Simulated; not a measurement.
Y:
```xyz
3
Lattice="1.7770 1.0260 8.4859 -1.7770 1.0260 8.4859 0.0000 -2.0519 8.4859" Properties=species:S:1:pos:R:3 pbc="T T T"
Y      0.0000     0.0000     0.0000
Y      0.0000     0.0000     5.6501
Y      0.0000     0.0000    19.8077
```

Relaxed with PBEsol. Special points in fractions of this cell's reciprocal vectors: Γ (0.000, 0.000, 0.000); T (0.500, 0.500, 0.500); H2 (0.824, 0.176, 0.500); H0 (0.500, -0.176, 0.176); L (0.500, 0.000, 0.000); S0 (0.338, -0.338, 0.000); S2 (0.662, 0.000, 0.338); F (0.500, 0.000, 0.500).

Task: List the band energies nearest the Fermi level at these points for PBEsol in a plane-wave PAW code.

Result: In eV from the Fermi level; about four levels below and three above (degenerate sets whole), none deeper than 8.9 eV; points with the same levels are listed once.

```csv
k,below,above
Γ,-4.78 -2.57 -2.55,0.61 0.69 1.63 1.63
T,-4.07 -4.05 -1.99,0.96 1.34 1.35
H2,-0.57 -0.53 -0.43 -0.36,0.52 0.77 0.97
L,-1.58 -1.36 -0.57 -0.47,0.26 1.10 1.54
S0,-0.57 -0.56 -0.51 -0.44 -0.41,0.55 0.72 0.97
F,-1.56 -1.45 -0.82 -0.03,0.30 1.30 1.54
```

Space group R-3m (9R (Sm type)). The first step of the workflow began from a Materials Project structure, measured or hypothetical; the Crystallography Open Database copy checked does not list it. It is not the phase usual at ambient conditions (space group No. 194). The cell was relaxed with PBEsol under the symmetry of its start; of distortions, only those at the zone centre were tested. The workflow began spin-polarised and lost its moments. Spin–orbit coupling is left out wherever it is not named.

Potentials: the later of the program's two PAW sets.
